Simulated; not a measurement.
Nb2O5 in space group C2/m (No. 12; Nb on 4i, O on 4i, O on 2a, O on 4i) at seven volumes, the unnamed program at the PBEsol level (PAW), shape and atoms relaxed at each. One row is withheld.

| V (Å³/atom) | P (GPa) |
|---|---|
| 12.647 | 19.82 |
| 13.064 | ? |
| 13.481 | 5.43 |
| 13.898 | 0.00 |
| 14.315 | -4.13 |
| 14.732 | -6.94 |
| 15.149 | -8.37 |

Q: Fit the shown pressures and predict the withheld one.

A: P = (3/2)B₀(x^(7/2) − x^(5/2))[1 + (3/4)(B′ − 4)(x − 1)] with x = (V₀/V)^(2/3). Least squares on the six rows gives V₀ = 13.898 Å³/atom, B₀ = 145 GPa, B′ = 8.17. At V = 13.064, x = 1.0421 and P = 11.49 GPa. The run itself gave 12.10 GPa.

The first step of the workflow began from a Materials Project structure, measured or hypothetical; the Crystallography Open Database copy checked does not list it. COD files the formula under space group No. 3, 15, 139, so this cell is another polymorph or a model. Whether it is the stable phase at ambient conditions was not checked. The PBEsol relaxation kept the symmetry of its start; whether a distortion lowers the energy is not shown. No spin polarisation was allowed.

Potentials: the later of the program's two PAW sets.
